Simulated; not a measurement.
## Profile along the Br–Ag line in AgBr (rock salt)

AgBr (rock salt), conventional cell a = 5.785 Å, b = 5.785 Å, c = 5.785 Å, α = 90.00°, β = 90.00°, γ = 90.00°. The calculation uses the primitive cell of 2 atoms, to which meshes and values per cell refer.

Fields along a shortest Br–Ag line of a {110} plane (2.89 Å), from Br to Ag, interpolated on the slice's grid (step about 0.2 Å). The numbers are results of r2SCAN (plane waves to 500 eV, PAW, scalar-relativistic), not measurements. k mesh 10×10×10. Near the nuclei the fields are pseudised (PAW); where an atom keeps semicore shells as valence, they peak there. AgBr was relaxed with its symmetry unable to fall.

| distance from Br (Å) | valence electron density (e/Å³) | electron localisation function |
|---|---|---|
| 0.00 | 0.07 | x |
| 0.29 | 0.50 | x |
| 0.58 | 1.16 | 0.61 |
| 0.87 | 0.87 | 0.88 |
| 1.16 | 0.40 | 0.70 |
| 1.45 | 0.22 | 0.18 |
| 1.73 | 0.31 | 0.13 |
| 2.02 | 1.34 | 0.38 |
| 2.31 | 6.47 | 0.58 |
| 2.60 | 15.66 | x |
| 2.89 | 21.02 | x |

x: too close to a nucleus for the ELF to mean much.

Density on the Br–Ag line (2.89 Å) at its density minimum, 1.5 Å from Br: 0.21 e/Å³. ELF at that point: 0.1. Character of the Br–Ag contact (rough rule: ELF there above 0.7 covalent, below 0.2 ionic, polar between): closed-shell (ionic).
